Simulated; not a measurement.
An input:

Input:
```yaml
crystal:
  lattice:
    - [3.0263661905, 0.0, 0.0]
    - [0.0, 3.0263661905, 0.0]
    - [0.0, 0.0, 3.0263661905]
  atoms:
    - { symbol: Ga, position: [0.0, 0.0, 0.0] }
    - { symbol: Ir, position: [0.5, 0.5, 0.5] }
kpoints:
  mp_grid: { grid: [13, 13, 13] }
hamiltonian:
  xc: r2scan
  pseudopotentials: { kind: paw }
scf:
  occupations: { method: gaussian, width: 0.1 }
relax:
  f_tol: 0.01
  max_steps: 60
  cell: { stress_tol: 0.015 }
output: { eigenvalues: true }
```

Question: How many symmetry operations and irreducible k-points will the run report?

Answer: 48 operations, 84 of 2197 k-points.

Question: With a cutoff of 500 eV, how many plane waves at Γ?

Answer: 739.

It took about 11 core-seconds (a rough figure) on shared server cores.

Space group Pm-3m (CsCl type). The first step of the workflow began from a Materials Project structure, measured or hypothetical; the Crystallography Open Database files this formula in space group No. 221, but the cells were not matched. Whether it is the stable phase at ambient conditions was not checked. The r²SCAN relaxation kept the symmetry of its start; its stability against distortions is not shown here. The run is not spin-polarised. Scalar-relativistic: spin–orbit coupling is off unless named, which matters more the heavier the elements.

Potentials: the later of the program's two PAW sets.

The program is a plane-wave DFT code.
